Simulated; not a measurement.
CuF (zinc blende, space group No. 216) under volume change, plane-wave PAW LDA, scaled uniformly.

| V (Å³/atom) | E − E(relaxed) (meV/atom) | P (GPa) |
|---|---|---|
| 11.555 | 35.4 | 10.88 |
| 11.936 | 14.8 | 6.60 |
| 12.317 | 3.5 | 3.01 |
| 12.697 | 0.0 | 0.00 |
| 13.078 | 3.1 | -2.53 |
| 13.459 | 11.7 | -4.66 |
| 13.840 | 25.0 | -6.44 |

Question: What does a third-order Birch–Murnaghan fit give for V₀, B₀ and B′?

Answer: V₀ = 12.70 Å³/atom, B₀ = 91.9 GPa, B′ = 4.8.

Space group F-43m (zinc blende). The workflow started from an entry of the Crystallography Open Database (COD). Whether it is the stable phase at ambient conditions was not checked. The LDA relaxation kept the symmetry of its start. At this level the phase is mechanically unstable. No spin polarisation was allowed. The volume moved by 32 % from the start of the relaxation. No Hubbard U is applied.

Potentials: the later of the program's two PAW sets.
